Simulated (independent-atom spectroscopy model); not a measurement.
Model calculation of the angle-resolved photoelectron peak ratio of a uniform film on a substrate, with effective attenuation lengths from TPP-2M inelastic mean free paths (nominal band gaps) corrected for elastic scattering by the single-scattering albedo, Dirac-Hartree-Slater cross sections, magic-angle geometry in the dipole approximation. Angles are from the surface normal. Film LiF (2.37 g/cm³) on Al₂O₃ (3.95 g/cm³), photon energy 1486.7 eV, peaks F 1s (film) and O 1s (substrate).

Attenuation lengths: 3.06 nm for the film peak in the film, 3.55 nm for the substrate peak in the film and 2.06 nm in the substrate.

Q: The model is R = R∞·[1 − exp(−d/(L_f cos θ))]/exp(−d/(L_s cos θ)), with L_f and L_s the lengths of the film and substrate peaks in the film, and R∞ = 1.779 the ratio of the two bulk signals. How thick is the film?

| emission angle (°) | film/substrate ratio |
| --- | --- |
| 0 | 5.64 |
| 10 | 5.80 |
| 20 | 6.32 |
| 30 | 7.37 |
| 40 | 9.44 |
| 45 | 11.2 |
| 50 | 14.0 |
| 55 | 18.5 |

A: d = 4.9 nm. At normal emission 1 − exp(−d/L_f) = 0.798 and exp(−d/L_s) = 0.252, which gives R ≈ 5.64.
